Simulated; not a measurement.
The cell whose phonons are given is a generated cell of BePd: the first start was made by placing the elements on the sites of a structure type, and the end was not matched to a known phase here, so it may be hypothetical.

Phonons of a relaxed structure of BePd by density-functional perturbation theory (low response-accuracy setting, no LO–TO term) at Γ and zone-boundary points with q components 0 or ½ of the primitive reciprocal vectors. Level of theory: PBEsol (plane waves to 420 eV, PAW, scalar-relativistic). Γ-centred k-mesh 20×20×20, Fermi–Dirac smearing 0.05 eV. The values are rounded to 5 cm⁻¹; in metals and narrow-gap cells they move by 10 % and more with mesh and smearing.

```yaml
crystal:
  lattice:
    - [1.39889, 0.80765, 3.44663]
    - [-1.39889, 0.80765, 3.44663]
    - [0.00000, -1.61530, 3.44663]
  atoms:
    - { symbol: Be, position: [0.00000, 0.00000, 0.00000] }
    - { symbol: Pd, position: [0.50000, 0.50000, 0.50000] }
```

Space group R-3m (No. 166).

```json
[
 {"q": "Γ", "wavenumbers (cm⁻¹; i marks imaginary)": "0 (×3), 265 (×2), 470"},
 {"q": "L (½, 0, 0)", "wavenumbers (cm⁻¹; i marks imaginary)": "95, 125, 220, 335, 365, 525"},
 {"q": "F (½, ½, 0)", "wavenumbers (cm⁻¹; i marks imaginary)": "150i, 20, 190, 270, 295, 455"},
 {"q": "T (½, ½, ½)", "wavenumbers (cm⁻¹; i marks imaginary)": "70 (×2), 135, 325 (×2), 585"}
]
```

It is dynamically unstable: imaginary modes at F (½, ½, 0) (150i cm⁻¹).

Following the mode at F (½, ½, 0): The pattern moves Be by 1.00, Pd by 0.43 (largest amplitude of each element, relative to the largest of all) and lowers the symmetry to P2₁/m (No. 11) in a cell of 4 atoms. On relaxation it does not go back: it reaches Cmcm (No. 63), 0.22 eV/atom below the parent; volume -5.6 %.

BePd is taken in the orthorhombic space group Cmcm (No. 63), Pearson symbol oS8. Lattice parameters: a = 2.812 Å, b = 8.523 Å, c = 3.682 Å, α = β = γ = 90.00°. Be on 4c is surrounded by 2 Be at 2.301 Å and 7 Pd at 2.339–2.382 Å. Pd on 4c is coordinated by 7 Be at 2.339–2.382 Å and 8 Pd at 2.812–3.076 Å. (Neighbours: up to the widest gap in distance over summed covalent radii, below 1.35, at either atom.)
(The calculation used a cell of 4 atoms; values per cell refer to that cell.)

No spin polarisation in the result.
